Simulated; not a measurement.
LaNi and its competing phases

The calculation used an electronic-structure code, DFT PBE, scalar-relativistic, plane waves, PAW. Settings: cutoff 420 eV, Γ-centred meshes spaced at most about 0.3 Å⁻¹, and about 0.25 Å⁻¹ or finer for metals (2π included), Gaussian smearing. No spin polarisation.

The zero of energy is the elements' standard structures at the same level; no fitted shifts are applied.

Temperature and zero-point effects are left out.

The competitors are the elements and 8 reference phases of this chemical system (from databases or known types: La2Ni3, La2Ni7, La7Ni16, La7Ni3, LaNi, LaNi2, LaNi3, LaNi5), relaxed at the same level; other known phases may be missing.

The candidate was reached from: TbP type (Fm-3m).

```yaml
crystal:
  lattice:
    - [0.00000, 2.90683, 2.90683]
    - [2.90683, 0.00000, 2.90683]
    - [2.90683, 2.90683, 0.00000]
  atoms:
    - { symbol: La, position: [0.50000, 0.50000, 0.50000] }
    - { symbol: Ni, position: [0.00000, 0.00000, 0.00000] }
```

Task: Where does it stand against these competitors?

Result: Not the lowest form: another structure of the same formula lies lower. Its formation energy is -0.215 eV/atom. The lowest competing phase at this composition is this:

| phase | space group | source | share of atoms | ΔE_f (eV/atom) |
| --- | --- | --- | --- | --- |
| LaNi | Cmcm (No. 63) | Materials Project | 1.0000 | -0.324 |

The candidate lies 109 meV/atom above this phase. The candidate matches no cell in the subsets of the Crystallography Open Database and the Materials Project at hand. It is metastable at best. Whether it is a true minimum wasn't tested by phonons. It has the rock salt type.
